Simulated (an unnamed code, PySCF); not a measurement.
**What different calculations give for Cl2Se (SMILES Cl[Se]Cl)**

**Molecular properties.** Dipole moment: 1.06 D (CAM-B3LYP/def2-TZVPD, PySCF) [1]. Dipole moment: 1.01 D (M06-2X/def2-TZVPD, PySCF) [2]. Dipole moment: 0.91 D (PBE/def2-TZVPD, PySCF) [2]. Highest occupied level: -8.37 eV (CAM-B3LYP/def2-TZVPD, PySCF) [1]. Highest occupied level: -8.20 eV (M06-2X/def2-TZVPD, PySCF) [2]. Highest occupied level: -5.79 eV (PBE/def2-TZVPD, PySCF) [2]. Mean static polarisability: 58.0 bohr³ (CAM-B3LYP/def2-TZVPD, PySCF) [1]. Mean static polarisability: 57.5 bohr³ (M06-2X/def2-TZVPD, PySCF) [2]. Mean static polarisability: 59.7 bohr³ (PBE/def2-TZVPD, PySCF) [2]. Orbital gap: 6.74 eV (CAM-B3LYP/def2-TZVPD, PySCF) [1]. Orbital gap: 6.60 eV (M06-2X/def2-TZVPD, PySCF) [2]. Orbital gap: 2.29 eV (PBE/def2-TZVPD, PySCF) [2]. Atomisation energy De: 526.0 kJ/mol (CCSD(T)/CBS(def2-TZVPP,def2-QZVPP), the unnamed code) [3]. Vertical electron affinity (to the doublet; negative means unbound): 0.86 eV (RI-MP2/CBS(def2-TZVPPD,def2-QZVPPD)+[CCSD(T)-MP2]/def2-TZVPPD, the unnamed code) [3]. Vertical ionisation energy (to the doublet): 9.51 eV (RI-MP2/CBS(def2-TZVPPD,def2-QZVPPD)+[CCSD(T)-MP2]/def2-TZVPPD, the unnamed code) [3].

[1] gas phase, geometry PBE0-D3(BJ)/def2-TZVP. [2] gas phase, geometry ωB97X-D3(BJ)/def2-TZVP. [3] geometry B3LYP-D3(BJ)/def2-TZVP (unnamed code). Frozen core, no spin-orbit coupling.

Each value carries the errors of the level beside it; levels differ from row to row.
